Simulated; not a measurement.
**Is this Al4Ru3 stable against decomposition?**

Computed with DFT PBE, scalar-relativistic, plane waves, PAW. All cells share a 420 eV cutoff and Γ-centred k meshes spaced about 0.3 Å⁻¹ or finer (0.25 for metals, 2π included). No spin polarisation.

Formation energies are uncorrected and refer to the elements' standard structures at the same level.

Temperature and zero-point effects are left out. The k mesh leaves some 4 meV/atom of noise in the energy of each metallic cell.

The competitors are the elements and 6 reference phases of this chemical system (from databases or known types: Al13Ru4, Al2Ru, Al3Ru, Al3Ru2, Al6Ru, AlRu), relaxed at the same level; other known phases may be missing.

The candidate was reached from: a cell proposed by chemical analogy.

```
CELL_PARAMETERS angstrom
-1.53715 1.53715 10.18232
1.53715 -1.53715 10.18232
1.53715 1.53715 -10.18232
ATOMIC_POSITIONS crystal
Al 0.28970 0.28970 0.00000
Al 0.71030 0.71030 0.00000
Al 0.42852 0.42852 0.00000
Al 0.57147 0.57147 0.00000
Ru 0.85223 0.85223 0.00000
Ru 0.14777 0.14777 0.00000
Ru 0.00000 0.00000 0.00000
```

The lowest competing mixture at this composition:

| phase | space group | source | share of atoms | ΔE_f (eV/atom) |
| --- | --- | --- | --- | --- |
| AlRu | Pm-3m (No. 221) | Materials Project | 0.2857 | -0.638 |
| Al3Ru2 | I4/mmm (No. 139) | Materials Project | 0.7143 | -0.678 |

Task: What are the hull's energy here, the candidate's formation energy and its margin?

Result: The hull lies at -0.667 eV/atom, the weighted sum of the last column. The candidate has -0.659 eV/atom, which is level with it within the noise. The candidate matches no cell in the subsets of the Crystallography Open Database and the Materials Project at hand.
